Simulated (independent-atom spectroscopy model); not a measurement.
## X-ray reflectivity of Ni / SiO₂

Model calculation of the specular X-ray reflectivity by Parratt recursion with Névot-Croce roughness and Henke factors; no beam divergence or background; θ is the grazing angle of incidence, not 2θ. Photon energy 6930.3 eV; layers from the top.

```
layer  density (g/cm³)  thickness (nm)  roughness of its top (nm)
   Ni             7.66            4.03                       0.82
 SiO₂              2.2       substrate                       0.84
```

(θ (°), log₁₀ R): (0.100, -0.01), (0.150, -0.01), (0.200, -0.02), (0.250, -0.05), (0.300, -0.30), (0.350, -0.46), (0.400, -0.61), (0.450, -0.76), (0.500, -0.91), (0.550, -1.05), (0.600, -1.20), (0.650, -1.36), (0.700, -1.52), (0.750, -1.68), (0.800, -1.86), (0.850, -2.04), (0.900, -2.23), (0.950, -2.43), (1.000, -2.65), (1.050, -2.89), (1.100, -3.15), (1.150, -3.44), (1.200, -3.77), (1.250, -4.14), (1.300, -4.54), (1.350, -4.80), (1.400, -4.76), (1.450, -4.63), (1.500, -4.52), (1.550, -4.46), (1.600, -4.45), (1.650, -4.46), (1.700, -4.50), (1.750, -4.56), (1.800, -4.63), (1.850, -4.73), (1.900, -4.83), (1.950, -4.96), (2.000, -5.10), (2.050, -5.25)

The reflectivity stays below one half from 0.35° on. Away from its ends the grid shows 1 minimum deeper than 0.02 in log₁₀ R, and log₁₀ R is -5.2 at 2.05°.
